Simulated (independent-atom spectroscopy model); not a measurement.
Model calculation of the specular X-ray reflectivity by Parratt recursion with Névot-Croce roughness and Henke factors; no beam divergence or background; θ is the grazing angle of incidence, not 2θ. Photon energy 8047.8 eV (λ = 1.5406 Å).

Task: A film of TiSi₂ lies on SiO₂ (density 2.2 g/cm³, roughness 0.46 nm). What thickness, density and surface roughness give this curve?

```
θ (°)  log₁₀ R
 0.09    -0.02
 0.13    -0.02
 0.17    -0.04
 0.21    -0.05
 0.25    -0.14
 0.29    -0.48
 0.33    -1.52
 0.37    -1.35
 0.41    -1.49
 0.45    -2.09
 0.49    -2.38
 0.53    -2.12
 0.57    -2.22
 0.61    -2.67
 0.65    -3.08
 0.69    -2.78
 0.73    -2.71
 0.77    -2.98
 0.81    -3.52
 0.85    -3.44
 0.89    -3.19
 0.93    -3.25
 0.97    -3.64
 1.01    -4.07
 1.05    -3.75
 1.09    -3.59
 1.13    -3.75
 1.17    -4.22
 1.21    -4.41
 1.25    -4.05
 1.29    -3.98
 1.33    -4.22
 1.37    -4.74
 1.41    -4.67
 1.45    -4.36
 1.49    -4.37
 1.53    -4.69
 1.57    -5.20
 1.61    -4.92
 1.65    -4.68
 1.69    -4.75
 1.73    -5.15
 1.77    -5.57
 1.81    -5.18
 1.85    -5.00
 1.89    -5.14
 1.93    -5.61
 1.97    -5.87
 2.01    -5.45
 2.05    -5.33
```

Result: The curve was made with thickness 22.8 nm, density 3.55 g/cm³ and roughness 0.5 nm. In a fit the fringe spacing fixes the thickness, the fringe contrast, and the critical angle where the film's is the higher one, the density, and the decay at high angle the roughness. Three successive clear minima on this grid, from 1.57° to 1.97°, give λ/(2Δsin θ) ≈ 22 nm without a refraction correction.
